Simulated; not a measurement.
**Property card for two-dimensional GaScZnO$_{4}$**

GaScZnO4:
```xyz
7
Lattice="3.2409 0.0000 0.0000 -1.6205 2.8067 0.0000 0.0000 0.0000 40.0000" Properties=species:S:1:pos:R:3 pbc="T T F"
O      0.0000     0.0000    23.5147
Ga     0.0000     1.8712    17.0516
O      0.0000     1.8712    18.8797
Zn     1.6205     0.9356    23.3786
O      1.6205     0.9356    20.9458
Sc     0.0000     0.0000    20.1501
O      0.0000     0.0000    16.4853
```
Free-standing layer in the xy plane with vacuum along z and no interaction between images.

Method: the unnamed program at the PBE level (PAW). Lattice and atoms are relaxed at this level; other levels are named.

**Structure**

| Item | Value |
|---|---|
| In-plane lattice | a = 3.241 Å |
| Distance between the outermost nuclei | 7.03 Å |

**Electronic structure**

| Property | Value |
|---|---|
| Electronic character | metallic |
| Work function | 5.84 from the upper, 4.21 eV from the lower vacuum level |
| Step of the vacuum level across the layer | 1.63 eV |
| Gap with spin–orbit coupling | none |

**Phonons**

| Quantity | Value |
|---|---|
| Highest zone-centre frequency | 712 cm⁻¹ |
| Dynamical stability at Γ | no clearly imaginary mode |

Space group P3m1 (InGaZnO4 single slab-type). The layer was typed in or built on a layer type; whether it exists free-standing was not checked. Symmetry was held in the PBE relaxation. No spin polarisation was allowed. As this level gives no gap, phonon frequencies hold no LO–TO term and depend on the k-mesh and smearing (Fermi–Dirac, 0.1 eV here). Spin–orbit coupling is left out wherever it is not named.

Potentials: the later of the program's two PAW sets.
